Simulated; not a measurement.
SnC2:
```
SnC2
1.0
    5.03484     0.00000     0.00000
    0.00000     5.03484     0.00000
    0.00000     0.00000    29.00000
Sn C
2 4
Cartesian
  0.00000   0.00000  14.50000
  2.51742   2.51742  14.50000
  0.47259   2.99001  15.18959
  4.56225   2.04483  15.18959
  2.99001   4.56225  13.81041
  2.04483   0.47259  13.81041
```
Free-standing layer in the xy plane with vacuum along z and no interaction between images.

Relaxed with PBE. Special points in fractions of this cell's reciprocal vectors: M (0.500, 0.500, 0.000); Γ (0.000, 0.000, 0.000); X (0.000, 0.500, 0.000).

List the band energies nearest the valence-band maximum at these points for DFT-PBE with PAW potentials.

In eV from the valence-band maximum; about four levels below and three above (degenerate sets whole), none deeper than 8.9 eV; points with the same levels are listed once.

```json
[
 {"k": "M", "below": "-3.03 -3.03 -0.14 -0.14", "above": "1.03 1.03 1.91 1.91"},
 {"k": "Γ", "below": "-4.57 -3.01 -2.87 0.00", "above": "1.76 1.76 2.29"},
 {"k": "X", "below": "-3.54 -3.54 -1.89 -1.89", "above": "1.33 1.33 2.86 2.86"}
]
```

Space group P-42_1m (buckled pentagonal (penta-graphene)-type). The layer was typed in or built on a layer type; whether it exists free-standing was not checked. Symmetry was held in the PBE relaxation; whether a distortion lowers the energy is not shown. Spin–orbit coupling is left out wherever it is not named.

Potentials: the later of the program's two PAW sets.
